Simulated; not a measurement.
## LuTh3

The computed numbers are results of LDA, scalar-relativistic (no spin polarisation) in a plane-wave PAW code at 420 eV, Γ-centred 6×6×6 mesh, 0.05 eV Gaussian smearing. The datasets are the program's generated set soft_2.

```cif
data_structure
_symmetry_space_group_name_H-M 'Pm-3m'
_symmetry_Int_Tables_number 221
_cell_length_a 4.9349
_cell_length_b 4.9349
_cell_length_c 4.9349
_cell_angle_alpha 90.000
_cell_angle_beta 90.000
_cell_angle_gamma 90.000
_cell_volume 120.18
loop_
_atom_site_label
_atom_site_type_symbol
_atom_site_symmetry_multiplicity
_atom_site_Wyckoff_symbol
_atom_site_fract_x
_atom_site_fract_y
_atom_site_fract_z
_atom_site_occupancy
Lu1 Lu 1 a 0.00000 0.00000 0.00000 1
Th1 Th 3 c 0.00000 0.50000 0.50000 1
```

The chain of runs began from a structure of the Materials Project database, expanded in volume; all values here are this work's own. Such entries can be computed or ordered models and not known phases.

The pressure at this geometry is -1.9 GPa.

**Question.** Which orbitals carry the states at the Fermi level, and how many states are there?

**Answer.** Within 0.1 eV of it: Th 6d 50 %, Th 5f 28 %, Lu 5d 14 % (shares among the projected shells; no valence p shell of Th is among them; no valence p shell of Lu is among them). Semilocal functionals place a filled 4f shell too near the Fermi level, by some eV. The density of states at the Fermi level is about 5.8 states/eV per cell, averaged over 0.3 eV.

Density of states (tetrahedra, averaged over 0.4 eV; states/eV per cell of 4 atoms; energy in eV from the Fermi level; projections on Löwdin-orthogonalised atomic orbitals, summed over sites):

| E | total | Th 5f | Th 6d | Lu 4f | Lu 5d | Th 7s |
| --- | --- | --- | --- | --- | --- | --- |
| -5.25 | 0.0 | 0.0 | 0.0 | 0.0 | 0.0 | 0.0 |
| -4.85 | 35.1 | 0.0 | 0.1 | 34.9 | 0.0 | 0.1 |
| -4.45 | 0.3 | 0.0 | 0.0 | 0.0 | 0.0 | 0.1 |
| -4.05 | 0.4 | 0.0 | 0.0 | 0.0 | 0.0 | 0.2 |
| -3.65 | 0.6 | 0.0 | 0.2 | 0.0 | 0.0 | 0.3 |
| -3.25 | 1.5 | 0.0 | 0.7 | 0.0 | 0.0 | 0.4 |
| -2.85 | 2.1 | 0.1 | 1.0 | 0.0 | 0.1 | 0.5 |
| -2.45 | 3.9 | 0.1 | 2.3 | 0.0 | 0.4 | 0.7 |
| -2.05 | 4.2 | 0.1 | 2.5 | 0.0 | 0.6 | 0.6 |
| -1.65 | 5.7 | 0.3 | 3.6 | 0.0 | 0.9 | 0.6 |
| -1.25 | 5.1 | 0.5 | 3.5 | 0.0 | 0.7 | 0.3 |
| -0.85 | 4.3 | 0.6 | 2.9 | 0.0 | 0.6 | 0.1 |
| -0.45 | 5.1 | 0.9 | 3.0 | 0.0 | 0.7 | 0.1 |
| -0.05 | 6.0 | 1.6 | 3.1 | 0.0 | 0.8 | 0.2 |
| 0.35 | 6.7 | 2.3 | 2.6 | 0.0 | 1.0 | 0.3 |
| 0.75 | 6.3 | 2.6 | 2.3 | 0.0 | 0.7 | 0.3 |
| 1.15 | 6.2 | 2.7 | 2.3 | 0.0 | 0.6 | 0.2 |
| 1.55 | 18.4 | 11.0 | 4.4 | 0.0 | 2.3 | 0.2 |
| 1.95 | 22.2 | 17.6 | 2.5 | 0.0 | 1.4 | 0.3 |
| 2.35 | 12.2 | 10.0 | 1.2 | 0.0 | 0.5 | 0.2 |
| 2.75 | 15.6 | 13.1 | 1.4 | 0.0 | 0.8 | 0.1 |
| 3.15 | 24.4 | 21.1 | 1.7 | 0.0 | 1.3 | 0.1 |

With 61 valence electrons in the calculation's cell and no magnetic order, the bands, two electrons each, can't all be full or empty: band theory demands a metal. (Only strong correlation, outside this picture, could make a Mott insulator of it.)

Spin–orbit coupling, which matters for such heavy elements, is left out.

The LDA single point behind this (4 atoms in its input) needed 11 s on 4 threads (processor not recorded). Command: `dft run input.yaml --threads 4 --pin off --max-ram 4096MiB --backend cpu --events-out ev --progress --plain --runs-dir out`. The program was a development build.
